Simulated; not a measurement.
### Question
Each is relaxed and computed with DFT-PBEsol with PAW potentials. Which is the only metal?
(A) SiCO4, I-4 (Si on 2a, C on 2c, O on 8g)
(B) B4C, Cm (Pearson symbol mS30)
(C) LaC, rock salt
(D) AlN, rock salt

### Answer
C, LaC, rock salt. LaC: metal; SiCO4: gap 6.96 eV (indirect); B4C: gap 2.82 eV (indirect); AlN: gap 4.55 eV (indirect). Typed or built starts, not in the databases checked: LaC, rock salt; SiCO4, I-4 (Si on 2a, C on 2c, O on 8g). Not the usual ambient phase: AlN, rock salt. Standing as an ambient phase not checked: B4C, Cm (Pearson symbol mS30). Unstable at this level: LaC, rock salt. All cells were relaxed under the symmetry of their starts (and spin orders); stability against distortions was not tested throughout. Spin–orbit coupling is left out wherever it is not named.

Potentials: the earlier of the program's two PAW sets. The files were generated under PBE; for other functionals the program regenerates the frozen cores, and for LDA and PBEsol the local potential too.
